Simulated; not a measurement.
Relaxed-ion elastic tensor of MoSe₂ in space group P6_3/mmc (No. 194; Mo on 2d, Se on 4f) in GPa (Voigt order), r²SCAN+D4 in a plane-wave PAW code; density 6.76 g/cm³, 20.80 Å³ per atom.

```tsv
	1	2	3	4	5	6
1	182	45.1	9.7	0.0	0.0	0.0
2	45.1	182	9.7	0.0	0.0	0.0
3	9.7	9.7	42.2	0.0	0.0	0.0
4	0.0	0.0	0.0	13.8	0.0	0.0
5	0.0	0.0	0.0	0.0	13.8	0.0
6	0.0	0.0	0.0	0.0	0.0	68.6
```

Task: Is the crystal mechanically stable?

Result: Yes: the smallest eigenvalue of C is 13.8 GPa.

Task: Work out the Voigt, Reuss and Hill averages.

Result: K_V = 59.5, K_R = 34.5, K_H = 47.0; G_V = 42.1, G_R = 23.5, G_H = 32.8 GPa.

Task: Give Young's modulus, Poisson's ratio, Pugh's ratio and the universal anisotropy index.

Result: E = 9KG/(3K + G) = 79.8 GPa; ν = 0.22; K/G = 1.43 (brittle by the Pugh limit of 1.75); A_U = 5G_V/G_R + K_V/K_R − 6 = 4.66.

Task: Estimate the sound speeds and the Debye temperature.

Result: v_l = √((K + 4G/3)/ρ) = 3660 m/s, v_t = √(G/ρ) = 2200 m/s, mean 2440 m/s; Θ = (h/k)(3n/4πV)^(1/3) v_m = 264 K.

Task: How much does each axis shrink under pressure?

Result: Linear compressibilities β_i = Σ_j S_ij (j = 1 to 3): x 3.5, y 3.5, z 22 per TPa.

Symmetry was held in the r²SCAN+D4 relaxation. The run is not spin-polarised.

Potentials: the later of the program's two PAW sets.
